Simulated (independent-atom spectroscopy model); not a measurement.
Model calculation of the specular X-ray reflectivity by Parratt recursion with Névot-Croce roughness and Henke factors; no beam divergence or background; θ is the grazing angle of incidence, not 2θ. Photon energy 8047.8 eV (λ = 1.5406 Å).

Question: A film of Rh lies on SiC (density 3.21 g/cm³, roughness 0.44 nm). What thickness, density and surface roughness give this curve?

```tsv
θ (°)	log₁₀ R
0.1	-0.02
0.15	-0.03
0.2	-0.04
0.25	-0.05
0.3	-0.07
0.35	-0.11
0.4	-0.17
0.45	-0.32
0.5	-0.68
0.55	-1.49
0.6	-2.08
0.65	-1.60
0.7	-1.57
0.75	-1.78
0.8	-2.25
0.85	-3.25
0.9	-3.27
0.95	-2.66
1	-2.52
1.05	-2.61
1.1	-2.88
1.15	-3.44
1.2	-5.04
1.25	-3.95
1.3	-3.47
1.35	-3.36
1.4	-3.44
1.45	-3.69
1.5	-4.15
1.55	-4.83
1.6	-4.59
1.65	-4.23
1.7	-4.12
1.75	-4.17
1.8	-4.36
1.85	-4.67
1.9	-5.01
1.95	-5.05
2	-4.90
2.05	-4.82
```

Answer: The curve was made with thickness 11.8 nm, density 10.72 g/cm³ and roughness 0.8 nm. In a fit the fringe spacing fixes the thickness, the fringe contrast, and the critical angle where the film's is the higher one, the density, and the decay at high angle the roughness. Three successive clear minima on this grid, from 1.2° to 1.95°, give λ/(2Δsin θ) ≈ 12 nm without a refraction correction.
